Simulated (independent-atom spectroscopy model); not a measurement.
**Angle-resolved photoemission from 1.3 nm CaF₂ on SrTiO₃**

Calculated: angle-resolved photoelectron peak ratio of a uniform film on a substrate, with effective attenuation lengths from TPP-2M inelastic mean free paths (nominal band gaps) corrected for elastic scattering by the single-scattering albedo, Dirac-Hartree-Slater cross sections, magic-angle geometry in the dipole approximation. Angles are from the surface normal. Film CaF₂ (3.17 g/cm³) on SrTiO₃ (5.12 g/cm³), photon energy 9251.7 eV, peaks Ca 1s (film) and Ti 1s (substrate).

Attenuation lengths: 10.7 nm for the film peak in the film, 8.97 nm for the substrate peak in the film and 5.83 nm in the substrate.

The ratio is R = R∞·[1 − exp(−d/(L_f cos θ))]/exp(−d/(L_s cos θ)), with L_f and L_s the first two lengths and R∞ = 1.899 the ratio of the bulk signals, which holds the third.

```tsv
emission angle (°)	film/substrate ratio
0	0.252
10	0.256
20	0.270
30	0.295
40	0.338
45	0.369
50	0.411
55	0.469
```
